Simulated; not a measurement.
## TiO2: a jump of Li

These are results of DFT PBEsol, scalar-relativistic, plane waves, PAW, not measurements. Run with 420 eV cutoff, 3×3×3 k-mesh, Gaussian smearing of 0.02 eV, no spin polarisation.

In a supercell of 24 host sites with charge +1, interstitial Li hops to an equivalent place, moving 0.92 Å between the relaxed ends. Climbing-image nudged elastic band at fixed cell with images 0 (start) to 4 (end), the path measured over all atoms, converged to 0.05 eV/Å; the order of the saddle wasn't checked, and the small cell leaves errors of about a tenth of an eV. 

Command:

```bash
dft run input.yaml --threads 4 --pin off --max-ram 10240MiB --backend cpu --events-out ev --progress --plain --runs-dir out
```

Input:

```yaml
crystal:
  lattice:
    - [4.5912433035, -4.5912433035, 0.0]
    - [-4.5912433035, -4.5912433035, 0.0]
    - [0.0, 4.5912433035, -5.8780270541]
  atoms:
    - { symbol: Ti, position: [0.4987844374, 0.0233875832, 0.0079923096] }
    - { symbol: Ti, position: [0.2701029385, 0.7398676573, 0.5020928538] }
    - { symbol: Ti, position: [0.0096156638, 0.4850366261, 0.0079841407] }
    - { symbol: Ti, position: [0.7324143561, 0.262717436, 0.5021028494] }
    - { symbol: Ti, position: [0.6310599699, 0.6390503459, 0.2413335275] }
    - { symbol: Ti, position: [0.339254096, 0.3568702483, 0.7385823521] }
    - { symbol: Ti, position: [0.110705502, 0.1027609294, 0.2413414152] }
    - { symbol: Ti, position: [0.8997201418, 0.882183553, 0.7385687572] }
    - { symbol: O, position: [0.6156534921, 0.9326456026, 0.2481811073] }
    - { symbol: O, position: [0.3625132125, 0.6801094639, 0.751799346] }
    - { symbol: O, position: [0.123124224, 0.426365978, 0.2526615899] }
    - { symbol: O, position: [0.8752258543, 0.1787694915, 0.7470369227] }
    - { symbol: O, position: [0.7993853016, -0.0122418439, -0.0062763567] }
    - { symbol: O, position: [0.5644414537, 0.7470404731, 0.5093345432] }
    - { symbol: O, position: [0.3074098991, 0.4934764538, 0.0048630099] }
    - { symbol: O, position: [0.043734801, 0.2377682772, 0.4903661219] }
    - { symbol: O, position: [0.445334668, 0.2627360549, 0.5093515466] }
    - { symbol: O, position: [0.1979130023, 1.0118266944, 1.0048685156] }
    - { symbol: O, position: [0.94708706, 0.7530245434, 0.4903613509] }
    - { symbol: O, position: [0.6947856464, 0.506396709, 0.9937095507] }
    - { symbol: O, position: [0.6299877044, 0.3267131094, 0.2526497647] }
    - { symbol: O, position: [0.3722935277, 0.0687287761, 0.7470450233] }
    - { symbol: O, position: [0.1329888492, 0.8159902495, 0.248200654] }
    - { symbol: O, position: [0.8897431126, 0.5721282815, 0.7518052294] }
    - { symbol: Li, position: [0.6642536025, 0.664249287, 0.8280671413] }
total_charge: 1
basis:
  ecutwfc: 420
  xc_grid: 2
kpoints:
  mp_grid: { grid: [3, 3, 3], shift: [0.0, 0.0, 0.0] }
hamiltonian:
  xc: pbesol
scf:
  occupations: { method: gaussian, width: 0.02 }
output:
  forces: true
neb:
  images: 3
  f_tol: 0.05
  max_iterations: 70
  order_check: false
  final_atoms:
    - { symbol: Ti, position: [0.5175856439, -0.012717436, -0.0021028494] }
    - { symbol: Ti, position: [0.2403843362, 0.7649633739, 0.4920158593] }
    - { symbol: Ti, position: [-0.0201029385, 0.5101323427, -0.0020928538] }
    - { symbol: Ti, position: [0.7512155626, 0.2266124168, 0.4920076904] }
    - { symbol: Ti, position: [0.6189400301, 0.6109496541, 0.2586664725] }
    - { symbol: Ti, position: [0.3502798582, 0.367816447, 0.7614312428] }
    - { symbol: Ti, position: [0.139294498, 0.1472390706, 0.2586585848] }
    - { symbol: Ti, position: [0.910745904, 0.8931297517, 0.7614176479] }
    - { symbol: O, position: [0.6200122956, 0.9232868906, 0.2473502353] }
    - { symbol: O, position: [0.3602568874, 0.6778717185, 0.7481947706] }
    - { symbol: O, position: [0.1170111508, 0.4340097505, 0.251799346] }
    - { symbol: O, position: [0.8777064723, 0.1812712239, 0.7529549767] }
    - { symbol: O, position: [0.804665332, -0.0127360549, -0.0093515466] }
    - { symbol: O, position: [0.5552143536, 0.743603291, 0.5062904493] }
    - { symbol: O, position: [0.30291294, 0.4969754566, 0.0096386491] }
    - { symbol: O, position: [0.0520869977, 0.2381733056, 0.4951314844] }
    - { symbol: O, position: [0.4506146984, 0.2622418439, 0.5062763567] }
    - { symbol: O, position: [0.206265199, 1.0122317228, 1.0096338781] }
    - { symbol: O, position: [0.9425901009, 0.7565235462, 0.4951369901] }
    - { symbol: O, position: [0.6855585463, 0.5029595269, 0.9906654568] }
    - { symbol: O, position: [0.6343465079, 0.3173543974, 0.2518188927] }
    - { symbol: O, position: [0.3747741457, 0.0712305085, 0.7529630773] }
    - { symbol: O, position: [0.126875776, 0.823634022, 0.2473384101] }
    - { symbol: O, position: [0.8874867875, 0.5698905361, 0.748200654] }
    - { symbol: Li, position: [0.5857463975, 0.585750713, 0.6719328587] }
```

Course of the band:

```csv
iteration,largest band force (eV/Å),climbing image,energies over image 0 (eV)
1,0.391,2,0.000 0.041 0.075 0.041 0.000
2,0.274,2,0.000 0.025 0.046 0.025 0.000
3,0.075,2,0.000 0.011 0.021 0.011 0.000
4,0.054,2,0.000 0.009 0.019 0.009 0.000
5,0.042,2,0.000 0.008 0.018 0.008 0.000
```

Final band:

| image | path (Å) | E − E(0) (eV) | Li x (Å) | Li y (Å) | Li z (Å) | force on Li (eV/Å) |
| --- | --- | --- | --- | --- | --- | --- |
| 0 | 0.00 | 0.000 | 0.000 | -2.298 | -4.867 | 0.00 |
| 1 | 0.31 | 0.008 | 0.000 | -2.297 | -4.638 | 0.01 |
| 2 | 0.62 | 0.018 | 0.000 | -2.296 | -4.409 | 0.00 |
| 3 | 0.93 | 0.008 | 0.000 | -2.295 | -4.179 | 0.01 |
| 4 | 1.24 | 0.000 | 0.000 | -2.294 | -3.950 | 0.00 |

Barrier 0.02 eV. The run took 3.9 min on 4 threads of Intel(R) Xeon(R) Platinum 8259CL CPU @ 2.50GHz (Skylake/Cascade Lake), with other jobs on the host, peak memory 1.9 GiB.